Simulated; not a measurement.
## Two-dimensional MnGe₂N₄, first-principles data

MnGe₂N₄:
```yaml
crystal:
  lattice:
    - [3.04359, 0.00000, 0.00000]
    - [-1.52179, 2.63582, 0.00000]
    - [0.00000, 0.00000, 40.00000]
  atoms:
    - { symbol: N, position: [0.33333, 0.66667, 0.41272] }
    - { symbol: Ge, position: [0.66667, 0.33333, 0.42817] }
    - { symbol: N, position: [0.66667, 0.33333, 0.47513] }
    - { symbol: Mn, position: [0.00000, 0.00000, 0.50000] }
    - { symbol: N, position: [0.33333, 0.66667, 0.52487] }
    - { symbol: Ge, position: [0.33333, 0.66667, 0.57183] }
    - { symbol: N, position: [0.66667, 0.33333, 0.58728] }
```
The run is spin-polarised; directions of the spins, atom by atom: 0 0 0 ↑ 0 0 0.
The layer is periodic in x and y and isolated along z.

Method: PBE in a plane-wave PAW code. Lattice and atoms are relaxed at this level; other levels are named.

**Structure**

```
Property                                     Value
-------------------------------------  -----------
In-plane lattice                       a = 3.044 Å
Distance between the outermost nuclei       6.98 Å
```

**Electronic structure**

```
Item                                                                                                         Result
--------------------------------------------------------------------------  ---------------------------------------
Band gap                                                                                         0.70 eV (indirect)
Valence-band maximum                                                        on the Γ–M line, 28 % of the way from Γ
Conduction-band minimum                                                                                        at M
Ionisation potential (Kohn–Sham)                                                                            6.23 eV
Electron affinity (Kohn–Sham)                                                                               5.53 eV
Electron effective mass, in the valley at M                                          0.51 along x, 3.7 along y (mₑ)
Hole effective mass, in the valley on the Γ–M line, 28 % of the way from Γ            2.7 along x, 2.0 along y (mₑ)
```

**Magnetism**

```
Property                  Result
--------------  ----------------
Order as run       ferromagnetic
Net moment      0.43 μB per atom
```

Space group P-3m1 (MA2Z4 (octahedral core, outer Z over the far inner Z)-type). The layer was typed in or built on a layer type; whether it exists free-standing was not checked. The PBE relaxation kept the symmetry of its start; whether a distortion lowers the energy is not shown. All results are for ferromagnetic order, which is not the ground state at this level: at the same geometry, a striped antiferromagnetic order in a doubled cell came out slightly lower in energy, with a wider gap (0.88 eV on its k-mesh, against 0.71 eV for the ferromagnet). No Hubbard U is applied. Spin–orbit coupling is left out wherever it is not named.

Potentials: the later of the program's two PAW sets.
